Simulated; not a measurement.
**Sn2Te3O and its competing phases**

Level of theory: DFT PBE, scalar-relativistic, plane waves, PAW. All cells share a 420 eV cutoff and Γ-centred k meshes spaced at most about 0.3 Å⁻¹ (about 0.25 or finer for metals, 2π included). No spin polarisation.

Energies over the elements count from the elements' standard structures at the same level (O₂ as a molecule), with no fitted energy shifts. The references include grey tin.

All energies are static (0 K, no zero-point motion). These runs have no spin–orbit coupling, which can matter for Te. The reference form of Te is held partly by dispersion forces, which this level lacks.

The competitors are the elements and 13 reference phases of this chemical system (from databases or known types, among them Sn2O, Sn3O, Sn3O4, Sn3Te, SnO, SnO2, SnTe, SnTe3), relaxed at the same level; other known phases may be missing.

The candidate was reached from: random cell.

```cif
data_structure
_symmetry_space_group_name_H-M 'P 1'
_symmetry_Int_Tables_number 1
_cell_length_a 6.7061
_cell_length_b 6.7061
_cell_length_c 6.7061
_cell_angle_alpha 125.301
_cell_angle_beta 125.301
_cell_angle_gamma 81.039
_cell_volume 193.55
loop_
_atom_site_label
_atom_site_type_symbol
_atom_site_fract_x
_atom_site_fract_y
_atom_site_fract_z
_atom_site_occupancy
Sn1 Sn 0.75000 0.25000 0.50000 1
Sn2 Sn 0.25000 0.75000 0.50000 1
Te1 Te 0.69455 0.69455 0.00000 1
Te2 Te 0.30545 0.30545 0.00000 1
Te3 Te 0.00000 0.00000 0.00000 1
O1 O 0.50000 0.50000 0.00000 1
```

Problem. Into what would it decompose?

Solution. Its formation energy is -0.024 eV/atom. The lowest competing mixture at this composition is this:

```
phase         space group             source  share of atoms  ΔE_f (eV/atom)
   Te                   -            element          0.2500           0.000
 SnO2  P4_2/mnm (No. 136)  Materials Project          0.2500          -1.612
 SnTe     Fm-3m (No. 225)  Materials Project          0.5000          -0.288
```

The mixture lies at -0.547 eV/atom, and the candidate lies 0.52 eV/atom above it. The candidate matches no cell in the subsets of the Crystallography Open Database and the Materials Project at hand. The margin is far too high for a likely synthesis.
